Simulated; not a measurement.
One crystal and one scan (frozen-phonon scan) at two levels, PBE (plane waves to 420 eV, PAW, scalar-relativistic) and PBEsol (plane waves to 420 eV, PAW, scalar-relativistic), each from its own relaxed cell and on its own mesh. The cell shown is that of PBE.

hypothetical NbAs (CsCl type)

```yaml
crystal:
  lattice:
    - [6.43569, 0.00000, 0.00000]
    - [3.21784, 3.21784, 0.00000]
    - [0.00000, 0.00000, 3.21784]
  atoms:
    - { symbol: Nb, position: [0.00000, 0.00000, 0.00000] }
    - { symbol: Nb, position: [0.50000, 0.00000, 0.00000] }
    - { symbol: As, position: [0.00000, 0.50000, 0.50000] }
    - { symbol: As, position: [0.50000, 0.50000, 0.50000] }
```

A phonon eigenvector at M = (0.5, 0.5, 0.0) is frozen into this cell: atom i moves by Q times the vector below, so Q is the largest atomic displacement, in Å. The cell is held. (q is in reciprocal vectors of the primitive cell; the cell shown is doubled to hold the pattern.)

| atom | x | y | z |
|---|---|---|---|
| Nb1 | 0.000 | 0.000 | 1.000 |
| Nb2 | 0.000 | 0.000 | -1.000 |

Atoms not listed stay in place.

NbAs is run without spin polarisation. NbAs was placed on the CsCl prototype; in this space group it isn't among the measured cells at hand, so it is a hypothetical phase, unless it forms under other conditions. NbAs was relaxed with its symmetry unable to fall. With partly filled bands, energies and forces of such displacements shift with the k mesh and the smearing. Percentages come from the unrounded values.

Results of PBE:

| Property | Value |
|---|---|
| Lattice constant a (Å) | 3.218 |
| Harmonic wavenumber from the curvature (finite differences) (cm⁻¹ (negative: imaginary)) | 162 |
| Shape of the curve | a single well with its minimum at or next to zero displacement |

Task: Estimate the PBEsol values.

Result: 
| quantity | PBEsol | PBE − PBEsol |
|---|---|---|
| Lattice constant a (Å) | 3.180 | +0.038 (+1.2 %) |
| Harmonic wavenumber from the curvature (finite differences) (cm⁻¹ (negative: imaginary)) | 170 | -8 (-5 %) |

PBE gives the higher value for: lattice constant a. PBE gives the lower value for: harmonic wavenumber from the curvature. Both give the same shape of the curve: a single well with its minimum at or next to zero displacement.

(For displaced atoms, the force is minus the slope of the energy, and its curvature is a force constant, which sets phonon frequencies.)
